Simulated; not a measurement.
Li$_{8}$PbO$_{6}$:
```yaml
crystal:
  lattice:
    - [2.72060, 1.57074, 5.13576]
    - [-2.72060, 1.57074, 5.13576]
    - [0.00000, -3.14148, 5.13576]
  atoms:
    - { symbol: Li, position: [0.65084, 0.65084, 0.65084] }
    - { symbol: Li, position: [0.34916, 0.34916, 0.34916] }
    - { symbol: Li, position: [0.22914, 0.89834, 0.50779] }
    - { symbol: Li, position: [0.77086, 0.10166, 0.49221] }
    - { symbol: Li, position: [0.50779, 0.22914, 0.89834] }
    - { symbol: Li, position: [0.49221, 0.77086, 0.10166] }
    - { symbol: Li, position: [0.89834, 0.50779, 0.22914] }
    - { symbol: Li, position: [0.10166, 0.49221, 0.77086] }
    - { symbol: Pb, position: [0.00000, 0.00000, 0.00000] }
    - { symbol: O, position: [0.39678, 0.09918, 0.75759] }
    - { symbol: O, position: [0.60322, 0.90082, 0.24241] }
    - { symbol: O, position: [0.75759, 0.39678, 0.09918] }
    - { symbol: O, position: [0.24241, 0.60322, 0.90082] }
    - { symbol: O, position: [0.09918, 0.75759, 0.39678] }
    - { symbol: O, position: [0.90082, 0.24241, 0.60322] }
```

Relaxed with LDA. Special points in fractions of this cell's reciprocal vectors: Γ (0.000, 0.000, 0.000); T (0.500, 0.500, 0.500); H2 (0.771, 0.229, 0.500); H0 (0.500, -0.229, 0.229); L (0.500, 0.000, 0.000); S0 (0.365, -0.365, 0.000); S2 (0.635, 0.000, 0.365); F (0.500, 0.000, 0.500).

### Question
List the band energies nearest the valence-band maximum at these points for the unnamed program at the LDA level (PAW).

### Answer
In eV from the valence-band maximum; about four levels below and three above (degenerate sets whole), none deeper than 8.9 eV; points with the same levels are listed once.

```csv
k,below,above
Γ,-0.20 -0.20 -0.17 -0.17 -0.17,2.78 7.37 7.57
T,-0.36 -0.36 0.00 0.00,3.49 6.58 8.02
H2,-0.52 -0.36 -0.33 -0.26,3.65 6.62 6.83
L,-0.61 -0.37 -0.32 -0.11,3.57 5.82 7.00
S0,-0.50 -0.41 -0.29 -0.21,3.64 6.39 6.90
F,-0.64 -0.47 -0.26 -0.13,3.62 6.82 7.67
```

Space group R-3. The first step of the workflow began from a Materials Project structure, measured or hypothetical; the Crystallography Open Database files this formula in space group No. 148, but the cells were not matched. Its standing as an ambient phase is unchecked. The cell was relaxed with LDA under the symmetry of its start; phonons on a q-mesh show no instability. Spin–orbit coupling is left out wherever it is not named.

Potentials: the later of the program's two PAW sets.
